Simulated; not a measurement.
The start is a database structure of ZnAu (Materials Project). A full variable-cell relaxation at zero pressure is run with PBEsol (plane waves to 420 eV, PAW, scalar-relativistic). The first steps use a coarse 10×10×10 k-mesh.

Initial structure:
```
ZnAu
1.0
    3.15005     0.00000     0.00000
    0.00000     3.15005     0.00000
    0.00000     0.00000     3.15005
Zn Au
1 1
Cartesian
  1.57502   1.57502   1.57502
  0.00000   0.00000   0.00000
```

| Item | Result |
|---|---|
| Initial pressure | -2.9 GPa (negative: the cell is under tension) |
| Outcome | The space group stays Pm-3m (No. 221) (the run could not lower it); the end is CsCl type, with 2 atoms in the primitive cell |
| Energy released | under 0.01 eV/atom |
| Volume change | -2.0 %, from 15.63 to 15.31 Å³/atom |
| Shortest distances (start → end) | The closest pairs of elements (up to four, under 3.6 Å), start → end: Au–Zn 2.73 → 2.71 Å; Zn–Zn 3.15 → 3.13 Å; Au–Au 3.15 → 3.13 Å |
| Band gap at the end | no gap (metallic) |
| Optimiser moves | 5 |

Final structure:

Space group Pm-3m (No. 221); a = b = c = 3.1286 Å, α = β = γ = 90.00°

| atom | site | symmetry | x | y | z |
|---|---|---|---|---|---|
| Zn | 1b | m-3m | 0.5000 | 0.5000 | 0.5000 |
| Au | 1a | m-3m | 0.0000 | 0.0000 | 0.0000 |

Final values are on a 15×15×15 k-mesh of the relaxed cell. No spin polarisation in the result.

The run could not lose the symmetry of its start.

All atoms sit on sites fixed by symmetry, so only the cell could relax.
